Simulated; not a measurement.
An input (plane waves, PAW) for NaFeO2-type AcTlO2 that has something wrong with it:

```yaml
crystal:
  lattice:
    - [1.92800235131, 1.113132676561, 6.248736473294]
    - [-1.92800235131, 1.113132676561, 6.248736473294]
    - [0.0, -2.226265353021, 6.248736473312]
  atoms:
    - { symbol: Tl, position: [0.5, 0.5, 0.5] }
    - { symbol: Ac, position: [0.0, 0.0, 0.0] }
    - { symbol: O, position: [0.270963029, 0.270963029, 0.270963029] }
    - { symbol: O, position: [0.729036971, 0.729036971, 0.729036971] }
basis:
  ecutwfc: 600
  ecutrho_ratio: 5
kpoints:
  mp_grid: { grid: [8, 8, 8] }
hamiltonian:
  xc: pbesol
  hubbard: { sites: [{ species: Tl, l: g, u_eff: 4.0 }] }
scf:
  occupations: { method: gaussian, width: 0.05 }
  max_iter: 80
output:
  forces: true
  stress: true
```

Launched as:
```sh
dft run input.yaml --threads 4 --pin off --max-ram 4096MiB --backend cpu --events-out ev --progress --plain --runs-dir out
```

Problem. What is wrong with it?

Solution. A U on a shell that isn't there. Against the sound input: hamiltonian.hubbard: {"sites": [{"species": "Tl", "l": "g", "u_eff": 4.0}]} (the cap on iterations is only a precaution).

What the program printed:

```
Error: YAML parse error: error: line 18 column 12: hamiltonian.hubbard: unknown variant `g`, expected one of `s`, `p`, `d`, `f`
  --> <input>:18:12
   |
```

The input was refused before any iteration. It ran for 0.02 s on 4 threads of Arm Neoverse V1, with other jobs on the host, peak memory 0.022 GiB. The run before the change (PBEsol, 600 eV, 8×8×8 mesh) gave:

| run | P (GPa) | gap on the mesh (eV) | cell moment (μB) | largest force component (eV/Å) |
| --- | --- | --- | --- | --- |
| sound | 0.0 | 1.92 | – | 0.001 |

The start was a prototype's sites filled with these elements, not a measured cell.

Of that run: Semilocal functionals underestimate band gaps, commonly by a third or more.
